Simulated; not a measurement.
Input:

LiAg:
```yaml
crystal:
  lattice:
    - [3.10960, 0.00000, 0.00000]
    - [0.00000, 3.10960, 0.00000]
    - [0.00000, 0.00000, 3.10960]
  atoms:
    - { symbol: Li, position: [0.00000, 0.00000, 0.00000] }
    - { symbol: Ag, position: [0.50000, 0.50000, 0.50000] }
```

This is the PBEsol-relaxed structure.

Question: All from PBEsol in a plane-wave PAW code, unless another level is named. Give the density of states at the Fermi level.

Answer: 0.29 states/eV per atom (mean over ±0.08 eV).

Question: And the formation energy from the elements (no fitted shifts)?

Answer: -0.19 eV/atom.

Space group Pm-3m (CsCl type). The workflow started from an entry of the Crystallography Open Database (COD). Whether it is the stable phase at ambient conditions was not checked. The PBEsol relaxation kept the symmetry of its start; its stability against distortions is not shown here. The run is not spin-polarised. The references are the lowest solids computed at this level, not always the standard phases. Scalar-relativistic: spin–orbit coupling is off unless named, which matters more the heavier the elements.

Potentials: the later of the program's two PAW sets.
